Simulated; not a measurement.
How far is this Bi2B3Br from the hull?

These are results of DFT PBE, scalar-relativistic, plane waves, PAW, not measurements. All cells share a 420 eV cutoff and Γ-centred k meshes spaced at most about 0.3 Å⁻¹ (about 0.25 or finer for metals, 2π included). No spin polarisation.

Formation energies are uncorrected and refer to the elements' standard structures at the same level. The references include crystalline Br.

All energies are static (0 K, no zero-point motion). Weakly bound directions are ill-defined at this level, which has no dispersion term (BiBr3 C2/m). Spin–orbit coupling, which can matter for Bi, is left out. The reference form of Br is held partly by dispersion forces, which this level lacks.

The competitors are the elements and 4 reference phases of this chemical system (from databases or known types: BBr3, BiB, BiBr, BiBr3), relaxed at the same level; some compounds that the Crystallography Open Database lists (Bi6Br7) aren't among them, so the margin is a lower bound.

The candidate was reached from: GdSi2Rh3 type (P6/mmm).

```cif
data_structure
_symmetry_space_group_name_H-M 'P6/mmm'
_symmetry_Int_Tables_number 191
_cell_length_a 6.3297
_cell_length_b 6.3297
_cell_length_c 3.6057
_cell_angle_alpha 90.000
_cell_angle_beta 90.000
_cell_angle_gamma 120.000
_cell_volume 125.11
loop_
_atom_site_label
_atom_site_type_symbol
_atom_site_symmetry_multiplicity
_atom_site_Wyckoff_symbol
_atom_site_fract_x
_atom_site_fract_y
_atom_site_fract_z
_atom_site_occupancy
B1 B 3 g 0.50000 0.00000 0.50000 1
Bi1 Bi 2 c 0.66667 0.33333 0.00000 1
Br1 Br 1 a 0.00000 0.00000 0.00000 1
```

The lowest competing mixture at this composition:

```json
{"phase": "Bi", "space group": "-", "source": "element", "share of atoms": "0.2778", "ΔE_f (eV/atom)": "-0.0015"}
{"phase": "B", "space group": "-", "source": "element", "share of atoms": "0.5000", "ΔE_f (eV/atom)": "0.000"}
{"phase": "BiBr3", "space group": "C2/m (No. 12)", "source": "COD", "share of atoms": "0.2222", "ΔE_f (eV/atom)": "-0.772"}
```

The lowest database cell of Bi (-0.0015) lies slightly below the reference, hence the non-zero entry.

**Question.** What are the hull's energy here, the candidate's formation energy and its margin?

**Answer.** The hull lies at -0.172 eV/atom, the weighted sum of the last column. The candidate has 1.501 eV/atom, which is at least 1.67 eV/atom above it. The candidate matches no cell in the subsets of the Crystallography Open Database and the Materials Project at hand. The margin is far too high for a likely synthesis.
